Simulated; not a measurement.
FeBiO₃:
```yaml
crystal:
  lattice:
    - [4.72734, 2.85200, 0.00000]
    - [-4.72734, 2.85200, 0.00000]
    - [-3.41016, 0.00000, 4.54013]
  atoms:
    - { symbol: Bi, position: [0.60178, 0.10177, 0.25622] }
    - { symbol: Fe, position: [0.79541, 0.79541, 0.00000], spin: 3.6 }
    - { symbol: O, position: [0.03616, 0.96041, 0.30158], spin: 0.1 }
    - { symbol: O, position: [0.96041, 0.03616, 0.69842], spin: 0.1 }
    - { symbol: O, position: [0.48264, 0.98264, 0.81802] }
    - { symbol: Bi, position: [0.10177, 0.60178, 0.74378] }
    - { symbol: Fe, position: [0.29541, 0.29541, 0.50000], spin: -3.6 }
    - { symbol: O, position: [0.46041, 0.53615, 0.72583], spin: -0.1 }
    - { symbol: O, position: [0.53615, 0.46041, 0.27417], spin: -0.1 }
    - { symbol: O, position: [0.98264, 0.48264, 0.18198] }
```

Relaxed with PBEsol. Special points in fractions of this cell's reciprocal vectors: Γ (0.000, 0.000, 0.000); C (0.392, 0.392, 0.000); C2 (-0.392, 0.608, 0.000); Y2 (-0.500, 0.500, 0.000); M2 (-0.500, 0.500, 0.500); D (-0.250, 0.750, 0.500); D2 (0.250, 0.250, 0.500); A (0.000, 0.000, 0.500); L2 (0.000, 0.500, 0.500); V2 (0.000, 0.500, 0.000).

Q: List the band energies nearest the valence-band maximum at these points for plane-wave PAW PBEsol.

A: In eV from the valence-band maximum; about four levels below and three above (degenerate sets whole), none deeper than 8.9 eV; points with the same levels are listed once.

```
k                       below           above
----  -----------------------  --------------
Γ ↑   -1.62 -1.33 -0.47 -0.39  0.97 1.01 1.03
C ↑   -1.26 -1.17 -0.36 -0.33  1.05 1.13 1.25
Y2 ↑  -1.22 -1.10 -0.57 -0.51  1.05 1.16 1.24
M2 ↑  -1.63 -1.27 -0.43 -0.16  1.05 1.09 1.49
D ↑   -1.65 -1.33 -0.84 -0.25  1.11 1.17 1.26
A ↑   -1.58 -1.16 -0.55 -0.19  1.19 1.26 1.34
L2 ↑  -1.58 -1.51 -0.73 -0.37  1.00 1.18 1.28
V2 ↑   -1.64 -1.06 -0.19 0.00  0.84 1.15 1.31
```

Space group Ima2. The start of the workflow was typed in or built on a structure type; neither database checked (COD, Materials Project) lists it. It is not the phase usual at ambient conditions (space group No. 161). Symmetry was held in the PBEsol relaxation, as lowered by the spin order; whether a distortion lowers the energy is not shown. Magnetic state: antiferromagnetic, chosen from 5 collinear starts compared on coarse meshes (ties went to the first, and starts can fall back to one state), not a proven ground state. No Hubbard U is applied. Point labels and valley counts follow the cell and symmetry of the run, lower than the named group. Scalar-relativistic: spin–orbit coupling is off unless named, which matters more the heavier the elements.

Potentials: the earlier of the program's two PAW sets. The files were generated under PBE; for other functionals the program regenerates the frozen cores, and for LDA and PBEsol the local potential too.
